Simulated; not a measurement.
# AuCu3-type RaGe3

Level of theory: DFT, PBEsol, scalar-relativistic, no spin polarisation; plane waves to 600 eV with PAW datasets, Γ-centred 8×8×8 mesh, 0.05 eV Gaussian smearing. The datasets are the program's generated set soft_2.

```
CELL_PARAMETERS angstrom
4.66022 0.00000 0.00000
0.00000 4.66022 0.00000
0.00000 0.00000 4.66022
ATOMIC_POSITIONS crystal
Ra 0.00000 0.00000 0.00000
Ge 0.00000 0.50000 0.50000
Ge 0.50000 0.50000 0.00000
Ge 0.50000 0.00000 0.50000
```

The start was a prototype's sites filled with these elements, not a measured cell.

The cell above was scaled in volume, its shape and atoms being fixed by the lattice's symmetry. Energies are counted from the cell above.

Cell and atoms are those of this level's equilibrium.

| V (Å³/atom) | ΔE (meV/atom) | P from the stress (GPa) |
| --- | --- | --- |
| 24.290 | 6.92 | 2.27 |
| 24.796 | 1.68 | 1.08 |
| 25.302 | 0.00 | 0.01 |
| 25.808 | 1.51 | -0.94 |
| 26.314 | 5.85 | -1.79 |

Problem. Do the energies and the pressures agree? Compare −ΔE/ΔV between neighbouring points (1 meV/Å³ = 0.1602 GPa) with the mean of their pressures.

Solution. 
```csv
interval (Å³/atom),−ΔE/ΔV (GPa),mean P (GPa)
24.29 to 24.80,1.7,1.7
24.80 to 25.30,0.5,0.5
25.30 to 25.81,-0.5,-0.5
25.81 to 26.31,-1.4,-1.4
```
They differ by 0.02 GPa at most.

Problem. What do the two routes give for V0, B0 and B0′?

Solution. A third-order Birch–Murnaghan fit of the energies: V0 = 25.31 Å³/atom, B0 = 50 GPa, B0′ = 4.7. A polynomial of P in ln V, with B = −dP/d ln V at P = 0: V0 = 25.31 Å³/atom, B0 = 50 GPa, B0′ = 4.6.

B0·V0 = 50.3 GPa × 25.31 Å³ = 7.94 eV/atom sets the scale: near the minimum ΔE ≈ ½ B0 V0 x², with x = V/V0 − 1, and a pressure of 0.5 GPa squeezes the volume by about 1 %. At the ends of the curve: x = −4.0 % predicts 6.4 meV/atom and the run gives 6.9; x = +4.0 % predicts 6.3 meV/atom and the run gives 5.9. The curve is steeper than the parabola on the compressed side and flatter on the expanded side: the bulk modulus rises with pressure.

Scalar-relativistic only: spin–orbit splittings of the heavy atoms' levels are missing. The run is a metal.

Cost: 5 of the runs behind this (PBEsol single point; inputs of 4 atoms) took 7.3 to 30 s of wall time each (median 7.7 s), on 4 threads (processor not recorded). The program was a development build.
